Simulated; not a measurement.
LiCl:
```
CELL_PARAMETERS angstrom
      3.89452     0.00000     0.00000
     -1.94726     3.37276     0.00000
      0.00000     0.00000     6.22775
ATOMIC_POSITIONS crystal
  Li 0.66667 0.33333 0.87807
  Li 0.33333 0.66667 0.37807
  Cl 0.66667 0.33333 0.49693
  Cl 0.33333 0.66667 0.99693
```

Relaxed with r²SCAN.

### Question
Give charges and volumes of the independent atoms from Bader basins, DFT-r²SCAN with PAW potentials.

### Answer


```tsv
atom	Bader charge (e)	Bader volume (Å³)
Li1	+0.90	3.6
Cl3	-0.90	37.1
```

Space group P6_3mc (wurtzite). The workflow started from a Materials Project entry (that database holds measured and hypothetical structures alike); the Crystallography Open Database copy checked does not list it. It is not the phase usual at ambient conditions (space group No. 225). Symmetry was held in the r²SCAN relaxation; of distortions, only those at the zone centre were tested.

Potentials: the later of the program's two PAW sets.
